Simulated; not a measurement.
## Formation energy of ThMg in the CuAu-type structure

The computed numbers are results of r²SCAN, scalar-relativistic (no spin polarisation) in a plane-wave PAW code at 500 eV, Γ-centred 10×10×8 mesh, 0.05 eV Gaussian smearing. The datasets are the program's generated set soft_2.

This is a trial structure made by placing the elements on a prototype's sites, so it needn't be the stable form.

The structure is tetragonal, space group P4/mmm (No. 123). Conventional cell: a = 3.361 Å, b = 3.361 Å, c = 5.023 Å, α = 90.00°, β = 90.00°, γ = 90.00°. Th (site symmetry 4/mmm) has 4 Th at 3.36 Å and 8 Mg at 3.46 Å as nearest neighbours. Mg (site symmetry 4/mmm) has 4 Mg at 3.36 Å and 8 Th at 3.46 Å as nearest neighbours. (Shells end 15 % past the nearest neighbour.)

The elements were computed in their standard states with the same datasets, cutoff and functional (metals past bismuth relaxed, though not below 94.5 % of their measured volumes, the rest of the way estimated from pressure and bulk modulus). Total energies depend on the potentials used, so only differences within one code and one set of settings carry meaning.

Energy of the relaxed cell (2 atoms, smearing extrapolated to zero): -15170.800 eV. Elements, in eV/atom: Th -13244.567, Mg -1926.404.

**Question.** What is the formation energy?

**Answer.** [-15170.800 − (1 × -13244.567 + 1 × -1926.404)] / 2 = 0.09 eV/atom, or 8 kJ per mole of atoms.

The value is for 0 K, without zero-point energy. A positive value means that this structure is unstable even against the elements at this level.

These numbers lack spin–orbit coupling.

Wall times with 2 atoms in the input, where recorded: r2SCAN fixed-volume relaxation (5 runs), 16 to 32 s each; r2SCAN single point, 27 s. They ran on 2 threads (processor not recorded). The times give a sense of scale, and aren't a controlled comparison. The program was a development build.
